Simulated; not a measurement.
Structure search for CdTe3

All numbers below come from an electronic-structure code, DFT PBE, scalar-relativistic, plane waves, PAW. Settings: cutoff 420 eV, Γ-centred meshes spaced at most about 0.3 Å⁻¹, and about 0.25 Å⁻¹ or finer for metals (2π included), Gaussian smearing. No spin polarisation.

Formation energies are uncorrected and refer to the elements' standard structures at the same level.

These are static total energies at zero pressure. The comparison covers the computed candidates alone. For metals, differences of a few meV/atom aren't resolved. Weakly bound directions are ill-defined at this level, which has no dispersion term (P4/nmm), and this can change margins and order among such cells. These runs have no spin–orbit coupling, which can matter for Te. The reference form of Te is held partly by dispersion forces, which this level lacks.

Invented guesses were relaxed alike, and ends that match in structure were merged. ΔE counts from the first row. Coordination counts Te atoms around Cd (those within 1.25 times the shortest such distance or 1.15 times the sum of covalent radii; the shortest distance is added where it is long for a bond). The ends were matched against large subsets of the Crystallography Open Database and the Materials Project, so a missing match doesn't prove that a structure is unreported.

```
#                         reached from           type and space group  atoms  Å³/atom      coordination  ΔE (meV/atom)  gap on mesh (eV)  in databases
1                   Sb3Au type (Im-3m)                Im-3m (No. 229)      4     30.7              Cd 6              0              0.00      no match
2                          random cell               P4/mmm (No. 123)      4     30.8              Cd 6              3              0.00      no match
3                          random cell               I4/mmm (No. 139)      4     30.7              Cd 6             35              0.00      no match
4  a cell proposed by chemical analogy               P4/nmm (No. 129)      8     39.0              Cd 4             53              0.00      no match
5  a cell proposed by chemical analogy              P-42_1m (No. 113)      8     35.8              Cd 4             61              0.00      no match
6                     AlF3 type (R-3c)                 R-3c (No. 167)      8     30.1              Cd 6            225              0.00      no match
7            Cu3Au (L1_2) type (Pm-3m)  Cu3Au (L1_2), Pm-3m (No. 221)      4     28.5  Cd 12 from 3.4 Å            423              0.00      no match
```

The first two are tied within the noise. The first: Space group Im-3m (No. 229), cubic, a = 6.265 Å. Cd is surrounded by 6 Te at 3.13 Å; around Te lie 2 Cd at 3.13 Å and 4 Te at 3.13 Å. Its energy over the elements is −0.13 eV/atom. A negative formation energy is needed for stability but isn't enough: competing phases decide. An observed structure of this formula, if there is one, may be missing.

```yaml
crystal:
  lattice:
    - [-3.13254, 3.13254, 3.13254]
    - [3.13254, -3.13254, 3.13254]
    - [3.13254, 3.13254, -3.13254]
  atoms:
    - { symbol: Cd, position: [0.00000, 0.00000, 0.00000] }
    - { symbol: Te, position: [0.50000, 0.00000, 0.50000] }
    - { symbol: Te, position: [0.00000, 0.50000, 0.50000] }
    - { symbol: Te, position: [0.50000, 0.50000, 0.00000] }
```

The second: Space group P4/mmm (No. 123), tetragonal, a = 4.463 Å, c = 6.195 Å. Cd is surrounded by 6 Te at 3.10–3.16 Å; around Te on its first site lie 2 Cd at 3.10 Å and 4 Te at 3.16 Å; Te on its second site has 2 Te at 3.10 Å and 4 Cd at 3.16 Å; Te on its third site has 6 Te at 3.10–3.16 Å. Counting Te atoms around Cd, the first and the second both have Cd 6. Cells relaxed within their symmetry can be saddle points.

```
Cd Te
1.0
     4.46282    0.00000    0.00000
     0.00000    4.46282    0.00000
     0.00000    0.00000    6.19539
Cd Te
1 3
Direct
  0.00000 0.00000 0.50000
  0.00000 0.00000 0.00000
  0.50000 0.50000 0.50000
  0.50000 0.50000 0.00000
```
